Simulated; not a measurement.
B:
```xyz
12
Lattice="2.4492 1.4140 4.1709 -2.4492 1.4140 4.1709 0.0000 -2.8281 4.1709" Properties=species:S:1:pos:R:3 pbc="T T T"
B     -1.5786     0.9114     2.8118
B      1.5786    -0.9114     9.7009
B      0.0000    -1.8228     2.8118
B      0.0000     1.8228     9.7009
B      1.5786     0.9114     2.8118
B     -1.5786    -0.9114     9.7009
B     -1.0072     0.5815     4.4744
B      1.0072    -0.5815     8.0382
B      0.0000    -1.1630     4.4744
B      0.0000     1.1630     8.0382
B      1.0072     0.5815     4.4744
B     -1.0072    -0.5815     8.0382
```

Relaxed with r²SCAN. Special points in fractions of this cell's reciprocal vectors: Γ (0.000, 0.000, 0.000); T (0.500, 0.500, 0.500); H2 (0.757, 0.243, 0.500); H0 (0.500, -0.243, 0.243); L (0.500, 0.000, 0.000); S0 (0.372, -0.372, 0.000); S2 (0.628, 0.000, 0.372); F (0.500, 0.000, 0.500).

Problem. List the band energies nearest the valence-band maximum at these points for the unnamed program at the r²SCAN level (PAW).

Solution. In eV from the valence-band maximum; about four levels below and three above (degenerate sets whole), none deeper than 8.9 eV; points with the same levels are listed once.

```tsv
k	below	above
Γ	-1.39 -0.92 -0.92 -0.38	1.67 4.91 4.91
T	-3.08 -1.92 -1.92 0.00	2.89 3.01 3.01
H2	-2.60 -2.40 -2.04 -1.90	1.91 2.93 3.37
L	-2.73 -2.08 -1.78 -0.67	2.16 3.46 3.98
S0	-2.88 -2.59 -2.09 -1.83	2.07 2.42 3.44
F	-3.04 -2.77 -2.22 -2.08	1.64 2.92 3.06
```

Space group R-3m (α-B12). The cell was relaxed with r²SCAN under the symmetry of its start.

Potentials: the earlier of the program's two PAW sets. The files were generated under PBE; for other functionals the program regenerates the frozen cores, and for LDA and PBEsol the local potential too.
